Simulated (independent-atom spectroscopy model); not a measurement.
Simulated characterisation of K₂MnSe₂O₆

Density 3.783 g/cm³ (from a cell in the Crystallography Open Database); formula mass 387 g/mol; mass fractions K 20.2 %, Mn 14.2 %, Se 40.8 %, O 24.8 %.

**Core-loss edges.** Simulated for a thin specimen: atoms × partial cross section (first Born approximation, Dirac-Hartree-Slater continuum), single scattering, no white lines or giant resonances. Listed are K, p, d and f edges from 35 to 3200 eV; where a pair is split by more than 0.35 of the window only the lower edge is given, and overlap of windows is ignored.

Conditions: 80 keV beam, collection semi-angle 10 mrad, window 100 eV.

```
edge (eV)  assignment  relative intensity  cross section (b)
       47     Mn M2,3                13.5              53100
       55     Se M4,5               100.0             196000
      161     Se M2,3                 5.5              10700
      295      K L2,3                11.3              22200
      532         O K                 2.1               1390
      639     Mn L2,3                0.73               2850
     1434       Se L3               0.084                164
```

**Photon attenuation.** Mixture-rule values, computed from tabulated elemental coefficients (Elam et al. 2002): photoabsorption, coherent and incoherent scattering.

| hν (keV) | μ/ρ (cm²/g) | half-value layer (mm) | photo (%) | coherent (%) | incoherent (%) |
| --- | --- | --- | --- | --- | --- |
| 5 | 252.1 | 0.00727 | 99.1 | 0.8 | 0.0 |
| 7.52 | 123.2 | 0.0149 | 98.7 | 1.2 | 0.1 |
| 10 | 56.94 | 0.0322 | 97.9 | 1.9 | 0.2 |
| 40 | 3.756 | 0.488 | 92.1 | 4.3 | 3.6 |
| 59.54 | 1.293 | 1.42 | 83.0 | 6.4 | 10.6 |
| 122.1 | 0.2723 | 6.73 | 45.4 | 8.5 | 46.1 |
| 136 | 0.2309 | 7.94 | 38.6 | 8.3 | 53.1 |
| 140.5 | 0.2205 | 8.31 | 36.6 | 8.1 | 55.2 |
| 300 | 0.1101 | 16.6 | 7.7 | 3.8 | 88.5 |
| 464 | 0.08699 | 21.1 | 2.9 | 2.1 | 95.0 |

**Electron-excited X-ray lines.** Calculated thin-foil intensities (RBEB ionisation, xraylib yields and rates) for an ideal detector. Only a fixed set of main lines is modelled (Kα, Kβ; from Sc Lℓ, Lη, Lα, Lβ1-4,6,15, Lγ1-3; from Gd Mα and Mβ, which are rough), and Siegbahn partners within 80 eV are merged at their weighted mean. Lines under 0.5 % are left out.

Conditions: 60 keV beam, spectrum up to 20 keV.

```
energy (keV)  assignment  relative intensity
       0.525     O Kα1,2               100.0
       0.556       Mn Lℓ                 2.8
       0.568       Mn Lη                0.81
       0.637    Mn Lα1,2                20.8
       0.648      Mn Lβ1                 6.4
       0.720    Mn Lβ3,4                 1.3
       1.204       Se Lℓ                 2.8
       1.245       Se Lη                 1.0
       1.379    Se Lα1,2                62.0
       1.419      Se Lβ1                26.4
       1.490    Se Lβ3,4                 3.6
       3.313     K Kα1,2                55.7
       3.590     K Kβ1,3                 6.4
       5.895    Mn Kα1,2                25.9
       6.490    Mn Kβ1,3                 3.5
      11.208    Se Kα1,2                31.7
      12.494    Se Kβ1,3                 4.8
```

**Photoelectron survey.** Simulated without chemical shifts from Dirac-Slater cross sections, dipole angular factors and TPP-2M paths; analyser transmission is flat. The TPP-2M gap parameter is set to 0, which shortens the paths if the solid is an insulator. Listed are full shells bound by more than 14 eV, with kinetic energy above 150 eV and area above 1 % of the strongest (a doublet is listed only if both partners pass the cuts on binding and kinetic energy, and then whole if its stronger partner passes 1 %); Auger lines and the 2s levels of N, O and F are left out, and shallow levels are bands in real solids.

Conditions: photon energy 1486.7 eV, 90° between source and analyser.

```
binding energy (eV)  assignment  relative intensity
               18.3        K 3p                 5.0
               34.8        K 3s                 4.5
               47.2       Mn 3p                10.1
               54.6    Se 3d5/2                17.8
               55.5    Se 3d3/2                12.3
               82.3       Mn 3s                 5.2
              160.7    Se 3p3/2                41.1
              166.5    Se 3p1/2                21.2
              229.6       Se 3s                20.3
              294.6     K 2p3/2                31.3
              297.3     K 2p1/2                16.0
              378.6        K 2s                29.7
              532.0        O 1s               100.0
              638.7    Mn 2p3/2                42.4
              649.9    Mn 2p1/2                21.7
              769.1       Mn 2s                19.7
```
